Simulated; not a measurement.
Values for one crystal, relaxed and computed with r²SCAN (plane waves, PAW); other levels are named.

```yaml
volume_per_atom: 35.20 Å³
band_gap: 0.31 eV (indirect)
smallest_direct_gap_on_the_standard_path: 0.41 eV
valence_band_maximum: at Γ
conduction_band_minimum: at F (3 equivalent valleys)
```

### Question
Which of these materials gives this?
A. GeTePt, P2_13 (Ge on 4a, Te on 4a, Pt on 4a)
B. K3BAs2, C2/c (K on 8f, K on 4e, B on 4e, As on 8f)
C. KErTe2, R-3m (K on 3b, Er on 3a, Te on 6c)
D. KLaGeS4, P2_1 (Pearson symbol mP14)

### Answer
C, KErTe2, R-3m (K on 3b, Er on 3a, Te on 6c)

The workflow started from an entry of the Crystallography Open Database (COD). Whether it is the stable phase at ambient conditions was not checked. Symmetry was held in the r²SCAN relaxation; its stability against distortions is not shown here. Magnetic state: ferromagnetic, the only order run, not a proven ground state. The cell computed holds one magnetic atom, so no antiferromagnetic order was within reach. The 4f shell is in the valence, and the state reached may lie above the lowest one. Other orbital occupations within this spin state were not tried. No Hubbard U is applied. Scalar-relativistic: spin–orbit coupling is off unless named, which matters more the heavier the elements.

Potentials: the later of the program's two PAW sets.
